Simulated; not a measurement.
LiF in space group P6_3/mmc (No. 194; Li on 2d, F on 2c) under volume change, PBE in a plane-wave PAW code, shape and atoms relaxed at each volume.

```csv
V (Å³/atom),E − E(relaxed) (meV/atom),P (GPa),gap on the k-mesh (eV)
8.942,___,___,___
9.236,6.8,3.91,7.87
9.531,1.6,1.81,7.70
9.826,0.0,0.00,7.54
10.121,___,___,___
10.416,5.6,-2.89,7.25
10.710,12.0,-4.03,7.12
```

Question: Complete the blanks.

Answer: 
- 8.942, E − E(relaxed) (meV/atom): 16.3
- 8.942, P (GPa): 6.38
- 8.942, gap on the k-mesh (eV): 8.04
- 10.121, E − E(relaxed) (meV/atom): 1.5
- 10.121, P (GPa): -1.55
- 10.121, gap on the k-mesh (eV): 7.40

Question: What does a third-order Birch–Murnaghan fit give for V₀, B₀ and B′?

Answer: V₀ = 9.83 Å³/atom, B₀ = 55.8 GPa, B′ = 4.1.

Question: How does the gap respond to pressure near equilibrium?

Answer: dE_g/d ln V ≈ -5.1 eV, so dE_g/dP = −(dE_g/d ln V)/B₀ ≈ 91 meV/GPa (for the gap sampled on this mesh).

The start of the workflow was typed in or built on a structure type; neither database checked (COD, Materials Project) lists it. It is not the phase usual at ambient conditions (space group No. 225). Symmetry was held in the PBE relaxation; whether a distortion lowers the energy is not shown.

Potentials: the earlier of the program's two PAW sets.
